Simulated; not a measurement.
Start of a relaxation of MnO2:

```cif
data_structure
_symmetry_space_group_name_H-M 'R-3m:H'
_symmetry_Int_Tables_number 166
_cell_length_a 2.6864
_cell_length_b 2.6864
_cell_length_c 13.1397
_cell_angle_alpha 90.000
_cell_angle_beta 90.000
_cell_angle_gamma 120.000
_cell_volume 82.12
loop_
_atom_site_label
_atom_site_type_symbol
_atom_site_symmetry_multiplicity
_atom_site_Wyckoff_symbol
_atom_site_fract_x
_atom_site_fract_y
_atom_site_fract_z
_atom_site_occupancy
Mn1 Mn 3 a 0.00000 0.00000 0.00000 1
O1 O 6 c 0.00000 0.00000 0.25000 1
```

The calculation used DFT PBE, scalar-relativistic, plane waves, PAW. Cutoff 420 eV, Gaussian smearing, Γ-centred meshes. Cell and atoms relax first on a coarse mesh, the cell is then made exact in the group found at 0.06 to 0.08 Å, and last on a converged mesh; the steps can't lower the symmetry of their start. Collinear spin, starting moments Mn 4.0 μB.

A guess keeps its type if space group and coordination stay and the shape of the cell changes little (axis ratios within about 15 %, angles within 6°); the volume may change.

Question: Does it keep its structure type, or change into something else?

Answer: It keeps its type. The symmetry stays R-3m (No. 166). The end has the cadmium chloride type. The volume per atom grows by 40.4 %, from 9.1 to 12.8 Å³. The shortest distance goes from 1.90 Å (Mn–O) to 1.92 Å (Mn–O). The ratio c/a of the conventional cell changes by a factor of 1.14. Counting neighbours within 15 % of an atom's shortest distance, the start has Mn 6, O 3 and the end Mn 6, O 3.

The last run used collinear spin, a 12×12×12 mesh for its 3-atom cell and Gaussian smearing of 0.02 eV. Weakly bound directions are ill-defined at this level, which has no dispersion term. No Hubbard U is applied to the 3d shell of Mn. Another magnetic order may lie lower. A later test with randomly moved atoms came back to the same energy, though modes that don't fit the test's cell weren't probed. Another cell of the same search, in P-42_1m, lies 38 meV/atom lower, so this cell isn't the stable form at this level.

Cost: 4 of the runs behind this (PBE cell relaxation; inputs of 3 to 12 atoms) took 39 s to 9.6 min of wall time each, on one thread of Arm Neoverse V1. Launch command: `dft run input.yaml --threads 1 --pin off --max-ram 2560MiB --backend cpu --events-out ev --progress --plain --runs-dir out`. The hosts were shared with other jobs. The program was a development build.
